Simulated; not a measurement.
According to plane-wave PAW LDA, CdI₂ in the hexagonal phase (P6_3mc; Cd on 2b, I on 2a, I on 2b) relaxes to a = 4.163 Å, c = 13.314 Å. Cd has 6 nearest neighbours from 2.94 Å (octahedral); I on 2a has 3 nearest neighbours from 2.94 Å (trigonal pyramidal); I on 2b has 3 nearest neighbours from 2.94 Å (trigonal pyramidal). Against the elements it lies at -537 meV/atom, with no fitted shifts.

The Kohn–Sham gap is 2.00 eV (indirect). The valence maximum lies on the Γ–M line, 25 % of the way from Γ and the conduction minimum at M (3 equivalent valleys). Electrons at the band edge weigh 0.26, 0.39, 0.61 mₑ (principal values). The hole mass is 0.25, 1.8, 4.1 mₑ (principal values).

An equation-of-state fit gives a bulk modulus of 18.1 GPa. Bader charges are Cd +0.69, I -0.35 e.

The workflow started from a Materials Project entry (that database holds measured and hypothetical structures alike); the Crystallography Open Database files this formula in space group No. 186, but the cells were not matched. Whether it is the stable phase at ambient conditions was not checked. The LDA relaxation kept the symmetry of its start; its stability against distortions is not shown here. A crystal of weakly bound layers computed without a dispersion correction: the cell and the soft elastic constants depend strongly on that. The references are the lowest solids computed at this level, not always the standard phases. Scalar-relativistic: spin–orbit coupling is off unless named, which matters more the heavier the elements.

Potentials: the later of the program's two PAW sets.
